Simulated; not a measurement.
The slice is one period of a {100} plane through atoms; its size isn't given.

Computed with LDA (plane waves to 420 eV, PAW, scalar-relativistic). These are valence fields of a PAW run, semicore shells included where kept as valence: close to a nucleus they are smooth pseudo fields.

```
|112244667777888877777777777777777788887777664422|
|334455667788888877777777777777777788888877665544|
|556666777788888888777777777777778888888877776666|
|777777778888888888888888888888888888888888777777|
|777788888888888888888888888888888888888888888877|
|888888888888888888888888888888888888888888888888|
|888888888888888888888888998888888888888888888888|
|777777888888888888999999999999998888888888887777|
|777777778888888899999999999999999988888888777777|
|777777778888888899999999999999999988888888777777|
|777777778888888899999999999999999988888888777777|
|777777778888889999999999999999999999888888777777|
|777777778888888899999999999999999988888888777777|
|777777778888888899999999999999999988888888777777|
|777777778888888899999999999999999988888888777777|
|777777888888888888999999999999998888888888887777|
|888888888888888888888888998888888888888888888888|
|888888888888888888888888888888888888888888888888|
|777788888888888888888888888888888888888888888877|
|777777778888888888888888888888888888888888777777|
|556666777788888888777777777777778888888877776666|
|334455667788888877777777777777777788888877665544|
|112244667777888877777777777777777788887777664422|
|001133557777888877777777777777777788887777553311|
```
Scale: ten equal steps from -1.31 (start of '0') to -0.43 (end of '9'), in the order '0123456789'. Values: log₁₀ of the valence density in e/Å³. The map has 24 points along u (two characters each, u = 0 at the left) and 24 along v (v = 0 in the bottom row). The scale is logarithmic, as a density can span decades between atoms and voids.

```
|xxxxx158998888899851xxxx|
|xxxx03689888788898630xxx|
|xxxx25899887778899852xxx|
|xx025799987777789997520x|
|113579999877677899997531|
|556899998776667789999865|
|788999988766666788999988|
|899999887666666678899999|
|998888776666666667788889|
|888877766665556666777888|
|888777666655555666677788|
|887776666655555666667778|
|888777666655555666677788|
|888877766665556666777888|
|998888776666666667788889|
|899999887666666678899999|
|788999988766666788999988|
|556899998776667789999865|
|113579999877677899997531|
|xx025799987777789997520x|
|xxxx25899887778899852xxx|
|xxxx03689888788898630xxx|
|xxxxx158998888899851xxxx|
|xxxxx157898888898751xxxx|
```
Scale: ten equal steps from 0.10 (start of '0') to 0.43 (end of '9'), in the order '0123456789'. Values: electron localisation function (ELF). The map has 24 points along u (one character each, u = 0 at the left) and 24 along v (v = 0 in the bottom row). Points within 0.5 Å of a nucleus are blanked (x), as the pseudised field means little there.

### Question
Which relaxed crystal do these maps come from?
(A) BeRh (CsCl type)
(B) TiPd (CsCl type)
(C) TiAu (CsCl type)

### Answer
A, BeRh (CsCl type). Atoms on the slice: Be at (0.00, 0.00)

All were relaxed with their symmetry unable to fall. BeRh is run without spin polarisation. Spin-orbit coupling is left out. This structure of BeRh comes from the Materials Project and wasn't matched to a measured cell, so whether it has been observed is unchecked. TiAu is run without spin polarisation. TiPd is run without spin polarisation.
